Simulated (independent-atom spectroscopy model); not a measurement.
Calculated thin-foil intensities (RBEB ionisation, xraylib yields and rates) for an ideal detector. Only a fixed set of main lines is modelled (Kα, Kβ; from Sc Lℓ, Lη, Lα, Lβ1-4,6,15, Lγ1-3; from Gd Mα and Mβ, which are rough), and Siegbahn partners within 80 eV are merged at their weighted mean. Lines under 0.5 % are left out. Conditions: 80 keV beam, spectrum up to 20 keV.

Task: Which composition gives this spectrum?

```
energy (keV)  relative intensity
       1.979                80.0
       2.052                30.9
       4.121                 3.9
       4.529                 1.2
       4.649               100.0
       5.042                43.9
       5.062                 6.7
       5.143                10.3
       5.212                0.89
       5.384                16.3
       5.792                 7.3
       6.069                 4.0
       8.041                 2.0
       9.167                40.4
      10.510                 2.5
      10.708                14.7
      10.868                 3.0
      10.919                 7.4
      12.513                 2.8
      12.841                0.62
      12.924                0.79
```

In this model the signal per atom, relative to the largest, is 1.00 for the peak at 1.979, 0.536 for the peak at 4.649.

A. La₂Ir₇
B. La₇Ir₃
C. La₃Ir
D. La₃Ir₂

Result: B. Assignments: 1.979 Ir Mα1,2, 2.052 Ir Mβ, 4.121 La Lℓ, 4.529 La Lη, 4.649 La Lα1,2, 5.042 La Lβ1, 5.062 La Lβ4, 5.143 La Lβ3, 5.212 La Lβ6, 5.384 La Lβ2,15, 5.792 La Lγ1, 6.069 La Lγ2,3, 8.041 Ir Lℓ, 9.167 Ir Lα1,2, 10.510 Ir Lβ4, 10.708 Ir Lβ1, 10.868 Ir Lβ3, 10.919 Ir Lβ2,15, 12.513 Ir Lγ1, 12.841 Ir Lγ2, 12.924 Ir Lγ3. Intensity over signal per atom gives Ir 80.0/1.00 ≈ 80, La 100.0/0.536 ≈ 190, in the ratio 3 : 7.
